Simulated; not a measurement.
Polymorphs of Te$_{2}$Mo, each relaxed with plane-wave PAW LDA:

A: P2_1/m
a = 6.2866 Å, b = 3.4390 Å, c = 13.3810 Å, α = 90.00°, β = 93.59°, γ = 90.00°

```csv
atom,site,symmetry,x,y,z
Te,2e,m,0.4417,0.2500,0.6525
Te,2e,m,0.5861,0.2500,0.1047
Te,2e,m,0.0937,0.7500,0.1529
Mo,2e,m,0.6796,0.2500,0.4932
Te,2e,m,0.0563,0.2500,0.3949
Mo,2e,m,0.1816,0.2500,0.0079
```

B: P6_3/mmc
a = 3.473 Å, b = 3.473 Å, c = 13.776 Å, α = 90.00°, β = 90.00°, γ = 120.00°

```
atom  site  symmetry       x       y       z
----  ----  --------  ------  ------  ------
Te      4f       3m.  0.6667  0.3333  0.1196
Mo      2c      -6m2  0.3333  0.6667  0.2500
```

Q: Order them by energy per atom at 0 K (lowest first) at the level LDA.

A: B (+0 meV/atom), A (+18 meV/atom)

Q: Give each one's gap.

A: A no gap; B 0.64 eV.

Not the usual ambient phase: A. Weakly bound layers, chains or molecules computed without a dispersion correction, so cells and soft constants are ill determined: A; B. All cells were relaxed under the symmetry of their starts (and spin orders); stability against distortions was not tested throughout. Rows with no word on spin ran without spin polarisation. Scalar-relativistic: spin–orbit coupling is off unless named, which matters more the heavier the elements.

Energies hold the estimated change up to a 700 eV cutoff; steps of a few meV lie near the error of the meshes.

Potentials: the earlier of the program's two PAW sets. The files were generated under PBE; for other functionals the program regenerates the frozen cores, and for LDA and PBEsol the local potential too.
